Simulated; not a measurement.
One crystal and one scan (scan of one atom of the cell) at two levels, r2SCAN (plane waves to 500 eV, PAW, scalar-relativistic) and PBE (plane waves to 420 eV, PAW, scalar-relativistic), each from its own relaxed cell and on its own mesh. The cell shown is that of r2SCAN.

Relaxed CoPtO₂ (delafossite type, space group R-3m):

```xyz
4
Lattice="1.4108 0.8145 5.9341 -1.4108 0.8145 5.9341 0.0000 -1.6290 5.9341" Properties=species:S:1:pos:R:3 pbc="T T T"
Pt     0.0000     0.0000     0.0000
Co     0.0000     0.0000     8.9011
O      0.0000     0.0000     1.9998
O      0.0000     0.0000    15.8023
```

In this cell atom 3 (O, nearest neighbour Co at 1.895 Å; its periodic images, 2.8 Å or more away, move with it) is moved by s along Cartesian [110], unit vector (0.707, 0.707, 0.000); all other atoms and the cell stay fixed.

The energy includes the smearing's −TS. CoPtO2 is run without spin polarisation and with no Hubbard U. CoPtO2 was placed on the delafossite prototype; in this space group it isn't among the measured cells at hand, so whether it has been observed is unchecked. CoPtO2 was relaxed with its symmetry unable to fall. Spin-orbit coupling is left out, though Pt is heavy. (PBE) On this mesh the relaxed cell isn't quite at rest: it carries a pressure of -0.2 GPa (compression positive) at the zero of the scan. (r2SCAN) On this mesh the relaxed cell isn't quite at rest: it carries a pressure of -0.1 GPa (compression positive) at the zero of the scan. With partly filled bands, energies and forces of such displacements shift with the k mesh and the smearing. Percentages come from the unrounded values. Both scans cover s from -0.570 to 0.570 Å.

Results of r2SCAN:

| Property | Result |
|---|---|
| Lattice constant a (Å) | 2.822 |
| Lattice constant c (Å) | 17.80 |
| Relaxed volume (Å³/atom) | 10.23 |
| Energy at s = 0.570 Å (meV/cell) | 2018 |
| Force along the line at s = -0.570 Å (eV/Å) | 14.38 |
| Force constant k = d²E/ds² at s = 0 (finite differences) (eV/Å²) | 18.13 |
| Symmetry of the curve | not even: the negative side lies higher at ±0.570 Å |
| Shape of the curve | a single well with its minimum at or next to zero displacement |

### Question
What does PBE give for the same quantities?

### Answer
```
quantity                                                            PBE     r2SCAN − PBE
----------------------------------------------------------------  -----  ---------------
Lattice constant a (Å)                                            2.854  -0.032 (-1.1 %)
Lattice constant c (Å)                                            17.90   -0.10 (-0.6 %)
Relaxed volume (Å³/atom)                                          10.52   -0.29 (-2.8 %)
Energy at s = 0.570 Å (meV/cell)                                   1701     +317 (+19 %)
Force along the line at s = -0.570 Å (eV/Å)                       11.89    +2.49 (+21 %)
Force constant k = d²E/ds² at s = 0 (finite differences) (eV/Å²)  15.93    +2.20 (+14 %)
```

r2SCAN gives the higher value for: energy at s = 0.570 Å; force along the line at s = -0.570 Å; force constant k = d²E/ds² at s = 0. r2SCAN gives the lower value for: lattice constant a; lattice constant c; relaxed volume. Both give the same symmetry of the curve: not even: the negative side lies higher at ±0.570 Å.

(A displaced cell: forces are minus the slopes of the energy, force constants its curvatures, and phonons follow from these.)
